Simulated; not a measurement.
Crystals of one structure type (bcc (W type)), relaxed and computed with DFT-LDA with PAW potentials.

```csv
crystal,a (Å),spin order and moments (μB)
Li,3.363,not spin-polarised
Na,4.053,not spin-polarised
Fe,?,?
Rb,5.371,not spin-polarised
Nb,3.248,not spin-polarised
Mo,3.112,not spin-polarised
Ba,4.751,not spin-polarised
```

### Question
Complete the blanks.

### Answer

- Fe, a (Å): 2.751
- Fe, spin order and moments (μB): ferromagnetic; net 2.01 per atom; largest site about 2.1

Spin orders computed, not proven ground states: Fe, bcc (W type) ferromagnetic. Relaxed far from the usual cell of the phase: Ba, bcc (W type). All cells were relaxed under the symmetry of their starts (and spin orders); stability against distortions was not tested throughout. Rows with no word on spin ran without spin polarisation. Scalar-relativistic: spin–orbit coupling is off unless named, which matters more the heavier the elements.

Potentials: the earlier of the program's two PAW sets. The files were generated under PBE; for other functionals the program regenerates the frozen cores, and for LDA and PBEsol the local potential too.
